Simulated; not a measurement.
Question: Monolayer Ti2FNO (Janus MXene-type, P3m1 in the vacuum cell, 5 atoms) is relaxed with r²SCAN+D4 in a plane-wave PAW code. What in-plane lattice and thickness result?

Answer: a = 2.980 Å; 4.57 Å between the outermost nuclei.

Electronic character: metallic. Work function: 4.32 eV from the F-terminated face, 6.00 eV from the O-terminated face. Step of the vacuum level across the layer: 1.68 eV. Bader charges: O -1.19, Ti +1.79 to +2.06, N -1.86, F -0.79 e.

The layer was typed in or built on a layer type; whether it exists free-standing was not checked. The cell was relaxed with r²SCAN+D4 under the symmetry of its start; whether a distortion lowers the energy is not shown. The run is not spin-polarised. Without spin polarisation and U, an open-shell compound can come out a false metal.

Potentials: the later of the program's two PAW sets.
